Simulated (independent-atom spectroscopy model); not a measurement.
**Microprobe k-ratios of Tb₃Si₂Ni**

Material: Tb₃Si₂Ni, density 7.445 g/cm³ (from a DFT-relaxed cell). k-ratios are calculated against notional pure-element standards by Monte Carlo with 8000 tracks; absorption is included, secondary fluorescence is not, and H to Be give no line.

Beam 15 keV at normal incidence, take-off angle 52.5°.

| line | mass share (%) | k-ratio | k / mass fraction | escaping fraction | mean depth (nm) |
| --- | --- | --- | --- | --- | --- |
| Tb Lα | 80.6 | 0.752 | 0.93 | 0.97 | 170 |
| Si Kα | 9.5 | 0.0644 | 0.68 | 0.49 | 240 |
| Ni Kα | 9.9 | 0.118 | 1.19 | 0.98 | 160 |

Run: 0.72 s of CPU time on 1 thread of Intel(R) Xeon(R) Processor @ 2.60GHz (shared host), peak memory 0.87 GiB. The time includes the standards where they had not yet been cached.
